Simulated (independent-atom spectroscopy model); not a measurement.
## X-ray reflectivity of TiSi₂ / MgO

Simulated: specular X-ray reflectivity by Parratt recursion with Névot-Croce roughness and Henke factors; no beam divergence or background; θ is the grazing angle of incidence, not 2θ. Photon energy 6930.3 eV; layers from the top.

```csv
layer,density (g/cm³),thickness (nm),roughness of its top (nm)
TiSi₂,3.64,2.06,0.25
MgO,3.58,substrate,0.35
```

```
θ (°)  log₁₀ R
  0.1    -0.01
 0.15    -0.02
  0.2    -0.03
 0.25    -0.04
  0.3    -0.06
 0.35    -0.79
  0.4    -1.26
 0.45    -1.58
  0.5    -1.83
 0.55    -2.05
  0.6    -2.23
 0.65    -2.40
  0.7    -2.55
 0.75    -2.69
  0.8    -2.81
 0.85    -2.93
  0.9    -3.04
 0.95    -3.14
    1    -3.23
 1.05    -3.32
  1.1    -3.41
 1.15    -3.49
  1.2    -3.56
 1.25    -3.64
  1.3    -3.71
 1.35    -3.77
  1.4    -3.84
 1.45    -3.90
  1.5    -3.96
 1.55    -4.02
  1.6    -4.08
 1.65    -4.14
  1.7    -4.19
 1.75    -4.25
  1.8    -4.30
 1.85    -4.36
  1.9    -4.41
 1.95    -4.46
    2    -4.51
 2.05    -4.57
  2.1    -4.62
 2.15    -4.67
  2.2    -4.72
 2.25    -4.77
  2.3    -4.82
 2.35    -4.87
  2.4    -4.92
 2.45    -4.97
  2.5    -5.02
 2.55    -5.07
  2.6    -5.12
 2.65    -5.17
  2.7    -5.22
 2.75    -5.27
  2.8    -5.31
 2.85    -5.36
  2.9    -5.40
 2.95    -5.45
    3    -5.49
 3.05    -5.54
```

The reflectivity stays below one half from 0.35° on. Away from its ends the grid shows no minima deeper than 0.02 in log₁₀ R, and log₁₀ R is -5.5 at 3.05°.
